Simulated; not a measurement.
A geometry of TaRu away from equilibrium: step 5 of the relaxation of a relaxed TaRu cell displaced along its unstable phonon at q = (½, 0, 0) of its primitive reciprocal cell (45i cm⁻¹), largest move 0.15 Å. Calculation: PBE (plane waves to 420 eV, PAW, scalar-relativistic). Γ-centred k-mesh 5×10×11 on the run's cell (coarser than for final values), Fermi–Dirac smearing 0.05 eV. The plane waves were selected for a different cell earlier on the path.

```
CELL_PARAMETERS angstrom
      7.17308     0.16630     0.00000
     -1.72126     2.98131     0.00000
      0.00000     0.00000     3.05043
ATOMIC_POSITIONS crystal
  Ta 0.02829 0.81604 0.00000
  Ta 0.52829 0.24053 0.00000
  Ru 0.30505 0.51074 0.50000
  Ru 0.80505 0.09935 0.50000
```

Problem. What forces act on the atoms (eV/Å)?

Solution. 
```json
[
 {"atom": "Ta1", "Fx": "0.83", "Fy": "-0.26", "Fz": "0.00"},
 {"atom": "Ta2", "Fx": "0.19", "Fy": "0.85", "Fz": "0.00"},
 {"atom": "Ru3", "Fx": "-0.76", "Fy": "0.12", "Fz": "0.00"},
 {"atom": "Ru4", "Fx": "-0.27", "Fy": "-0.72", "Fz": "0.00"}
]
```

The path ends in P4/mmm (No. 123). No spin polarisation in the result.

The run could not lose the symmetry of its start.

Of the parent cell (P-6m2 (No. 187)): it is a generated cell of TaRu: the first start was made by placing the elements on the sites of a structure type, and the end was not matched to a known phase here, so it may be hypothetical.

The first start was generated by placing the elements on the sites of a structure type. A measured structure of TaRu has the same space group, P4/mmm (No. 123); the sites were not compared with it.
